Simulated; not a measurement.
# Energy ranking of SbTeS structures

Theory: DFT PBE, scalar-relativistic, plane waves, PAW. All cells share a 420 eV cutoff and Γ-centred k meshes spaced at most about 0.3 Å⁻¹ (about 0.25 or finer for metals, 2π included). No spin polarisation.

Formation energies are uncorrected and refer to the elements' standard structures at the same level.

These are static total energies at zero pressure. Only the structures computed here compete, so a lower one can exist. Weakly bound directions are ill-defined at this level, which has no dispersion term (P3m1, P4/nmm), and this can change margins and order among such cells. These runs have no spin–orbit coupling, which can matter for Sb and Te. In P3m1, P-6m2 at 24.6 Å³/atom, P4/mmm an odd number of electrons in the primitive cell allows no gap without spin; a larger cell or a magnetic state could open one. The reference forms of S and Te are held partly by dispersion forces, which this level lacks.

Invented guesses were relaxed alike, and ends that match in structure were merged. ΔE counts from the first row. Coordination counts S atoms around Sb and Te (those within 1.25 times the shortest such distance or 1.15 times the sum of covalent radii, 1.27 where that leaves under three; a plus sign parts nearer from farther groups; the shortest distance is added where it exceeds 1.18 times the sum of covalent radii; a slash parts the counts of unlike sites). The ends were matched against large subsets of the Crystallography Open Database and the Materials Project, so a missing match doesn't prove that a structure is unreported.

```tsv
#	reached from	type and space group	atoms	Å³/atom	coordination	ΔE (meV/atom)	gap on mesh (eV)	in databases	checks
1	TePdSe type (P3m1)	P3m1 (No. 156)	3	29.4	Sb 3, Te 6 from 3.9 Å	0	0.00	no match	phonons real on a 2×2×1 q mesh, imaginary between its points (to 13i cm⁻¹, which can come from the interpolation)
2	LuSiAu type (P-6m2)	P-6m2 (No. 187)	6	26.7	Sb 6/6 from 5.0 Å, Te 3 from 3.3 Å	124	0.00	no match	-
3	random cell	P4/nmm (No. 129)	6	27.7	Sb 1 from 3.0 Å, Te 4+1 from 3.0 Å	154	0.00	no match	-
4	HoNiAs type (P-6m2)	P-6m2 (No. 187)	3	24.6	Sb 3, Te 6 from 3.3 Å	293	0.00	no match	-
5	BaSnHg type (P6_3/mmc)	P6_3/mmc (No. 194)	6	24.6	Sb 6 from 3.4 Å, Te 6 from 3.4 Å	359	0.00	no match	-
6	MgNiH type (P4/mmm)	P4/mmm (No. 123)	3	29.8	Sb 8 from 4.1 Å, Te 4	384	0.00	no match	-
```

The lowest: Space group P3m1 (No. 156), trigonal, a = 3.942 Å, c = 6.550 Å. Sb is surrounded by 3 S at 2.74 Å and 3 Te at 2.96 Å; Te is surrounded by 3 Sb at 2.96 Å; S has 3 Sb at 2.74 Å. Its energy over the elements is −0.01 eV/atom. The formation energy is too near zero to say whether this cell lies below the elements. An observed structure of this formula, if there is one, may be missing.

```
CELL_PARAMETERS angstrom
3.94232 0.00000 0.00000
-1.97116 3.41415 0.00000
0.00000 0.00000 6.55027
ATOMIC_POSITIONS crystal
Sb 0.00000 0.00000 0.31407
Te 0.33333 0.66667 0.60378
S 0.66667 0.33333 0.08215
```

The second: Space group P-6m2 (No. 187), hexagonal, a = 3.869 Å, c = 12.338 Å. Sb on its first site has 6 S at 2.80 Å; Sb on its second site has 6 Te at 3.08 Å and 6 Sb at 3.87 Å; Te is surrounded by 3 Sb at 3.08 Å and 3 S at 3.25 Å; S has 3 Sb at 2.80 Å and 3 Te at 3.25 Å. The shortest distance is 2.74 Å (Sb–S) in the first and 2.80 Å (Sb–S) in the second. Cells relaxed within their symmetry can be saddle points.

```
CELL_PARAMETERS angstrom
3.86860 0.00000 0.00000
-1.93430 3.35031 0.00000
0.00000 0.00000 12.33817
ATOMIC_POSITIONS crystal
Sb 0.00000 0.00000 0.00000
Sb 0.00000 0.00000 0.50000
Te 0.33333 0.66667 0.32859
Te 0.33333 0.66667 0.67141
S 0.66667 0.33333 0.13698
S 0.66667 0.33333 0.86302
```

Some candidate types were left out of the draw beforehand, so a known form may be missing.
